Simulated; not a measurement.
Calculated quadrupolar parameters for SnO at a changed volume

The cell is a measured structure from the Crystallography Open Database (COD), relaxed with PBE at fixed cell and then changed (volume scaled by 1.04, ions relaxed).

```
CELL_PARAMETERS angstrom
3.84859 0.00000 0.00000
0.00000 3.84859 0.00000
0.00000 0.00000 4.90450
ATOMIC_POSITIONS crystal
Sn 0.50000 0.00000 0.23642
Sn 0.00000 0.50000 0.76358
O 0.00000 0.00000 0.00000
O 0.50000 0.50000 0.00000
```

Sites (sets of like atoms) are named by element and the number of their first atom in this list.

The numbers come from a DFT calculation (PBE, plane waves and PAW, scalar-relativistic, 420 eV cutoff, Γ-centred 12×12×10 k-points, Fermi–Dirac smearing 0.05 eV).

V_zz is the principal component of the electric field gradient with the largest magnitude, η = (V_xx − V_yy)/V_zz and C_Q = eQV_zz/h. ν_Q = 3|C_Q|/[2I(2I − 1)].

17O: I = 5/2, Q = -25.58 mb. Q values from Pyykkö, Mol. Phys. 116, 1328 (2018).

Problem. Which values are expected at the nuclei?

Solution. 

```tsv
site	atoms (order as listed)	first shell	C_Q (MHz)	η	ν_Q (MHz)
O	3, 4	4 Sn at 2.25 Å	-0.027	0.00	0.004
```

An axis of threefold or higher order runs through O, so V_zz lies along it and η is zero.

Sn has no stable isotope with a ground-state quadrupole moment in the table, so these sites are left out.

Without spin–orbit coupling (the program notes it for Sn) the gradients can shift by some per cent, and by up to a factor of two, as the program warns. With a gap of 0.21 eV under a smearing of 0.05 eV the band edges are partly filled, so small gradients can hang on the smearing and the k-mesh.

The run behind this (4 atoms in its input) needed 35 s (wall time) on one thread of Intel Xeon 6975P-C (Granite Rapids), with a peak memory of 0.62 GiB. The command was `dft run input.yaml --threads 1 --pin off --max-ram 3072MiB --backend cpu --events-out ev --progress --plain --runs-dir out`. The host was shared with other jobs. The program was a development build.
